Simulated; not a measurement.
# Is this CoSi3Ru2 stable against decomposition?

Level of theory: DFT PBE, scalar-relativistic, plane waves, PAW. Settings: cutoff 420 eV, Γ-centred meshes spaced at most about 0.3 Å⁻¹, and about 0.25 Å⁻¹ or finer for metals (2π included), Gaussian smearing. Spin is collinear in cells that carry moments; the others ran without spin or lost their moments.

Energies over the elements count from the elements' standard structures at the same level, with no fitted energy shifts.

Temperature and zero-point effects are left out. Another magnetic order may lie lower.

The competitors are the elements and 11 reference phases of this chemical system (from databases or known types, among them Co2Si, Co3Ru, Co3Si, CoRu, CoSi, CoSi2, CoSi3, Si2Ru), relaxed at the same level; other known phases may be missing.

The candidate was reached from: Ru/Co ordered on a cell of SiRu.

```xyz
6
Lattice="4.0879 0.0000 0.0000 -2.0439 3.5402 0.0000 0.0000 0.0000 5.0606" Properties=species:S:1:pos:R:3 pbc="T T T"
Si    2.0439    1.1801    3.3036
Si    0.0000    0.0000    0.0000
Si    0.0000    2.3601    1.7570
Co    0.0000    0.0000    2.5303
Ru    2.0439    1.1801    0.8452
Ru    0.0000    2.3601    4.2154
```

The lowest competing mixture at this composition:

| phase | space group | source | share of atoms | ΔE_f (eV/atom) |
| --- | --- | --- | --- | --- |
| CoSi | P2_13 (No. 198) | Materials Project | 0.3333 | -0.606 |
| SiRu | P2_13 (No. 198) | Materials Project | 0.6667 | -0.633 |

Question: What are the hull's energy here, the candidate's formation energy and its margin?

Answer: The hull lies at -0.624 eV/atom, the weighted sum of the last column. The candidate has -0.476 eV/atom, which is 148 meV/atom above it. The candidate matches no cell in the subsets of the Crystallography Open Database and the Materials Project at hand. It is metastable at best. Whether it is a true minimum wasn't tested by phonons. It carries parallel moments up to 0.6 μB.
